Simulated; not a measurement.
InPS$_{4}$ in space group I-4 (No. 82; S on 8g, In on 2a, P on 2d) at seven volumes, DFT-PBE with PAW potentials, shape and atoms relaxed at each. One row is withheld.

```tsv
V (Å³/atom)	P (GPa)
23.817	1.99
24.602	1.20
25.388	0.54
26.173	0.00
26.958	?
27.743	-0.80
28.528	-1.10
```

Question: Fit the shown pressures and predict the withheld one.

Answer: P = (3/2)B₀(x^(7/2) − x^(5/2))[1 + (3/4)(B′ − 4)(x − 1)] with x = (V₀/V)^(2/3). Least squares on the six rows gives V₀ = 26.178 Å³/atom, B₀ = 16.2 GPa, B′ = 5.54. At V = 26.958, x = 0.9806 and P = -0.44 GPa. The run itself gave -0.43 GPa.

The workflow started from an entry of the Crystallography Open Database (COD). Its standing as an ambient phase is unchecked. The PBE relaxation kept the symmetry of its start; whether a distortion lowers the energy is not shown.

Potentials: the later of the program's two PAW sets.
